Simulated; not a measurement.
An elastic tensor (GPa, Voigt order, standard axes) from PBEsol (plane waves, PAW):

|  | 1 | 2 | 3 | 4 | 5 | 6 |
|---|---|---|---|---|---|---|
| 1 | 72.1 | 26.1 | 21.2 | -3.9 | 0.0 | 0.0 |
| 2 | 26.1 | 72.1 | 21.2 | 3.9 | 0.0 | 0.0 |
| 3 | 21.2 | 21.2 | 62.1 | 0.0 | 0.0 | 0.0 |
| 4 | -3.9 | 3.9 | 0.0 | 26.0 | 0.0 | 0.0 |
| 5 | 0.0 | 0.0 | 0.0 | 0.0 | 26.0 | -3.9 |
| 6 | 0.0 | 0.0 | 0.0 | 0.0 | -3.9 | 23.0 |

Question: Pick the material that matches.
A. LaMoN3, R3c (La on 6a, Mo on 6a, N on 18b)
B. CaMg2Bi2, P-3m1 (Ca on 1a, Mg on 2d, Bi on 2d)
C. MgZnO2, P3m1 (Mg on 1b, Zn on 1c, O on 1b, O on 1c)
D. Mg2ZnO3, P-3m1 (Mg on 2d, Zn on 1a, O on 2d, O on 1b)

Answer: B, CaMg2Bi2, P-3m1 (Ca on 1a, Mg on 2d, Bi on 2d)

The first step of the workflow began from a Materials Project structure, measured or hypothetical; the Crystallography Open Database files this formula in space group No. 164, but the cells were not matched. Its standing as an ambient phase is unchecked. The cell was relaxed with PBEsol under the symmetry of its start; whether a distortion lowers the energy is not shown. Spin–orbit coupling is left out wherever it is not named.

Potentials: the later of the program's two PAW sets.
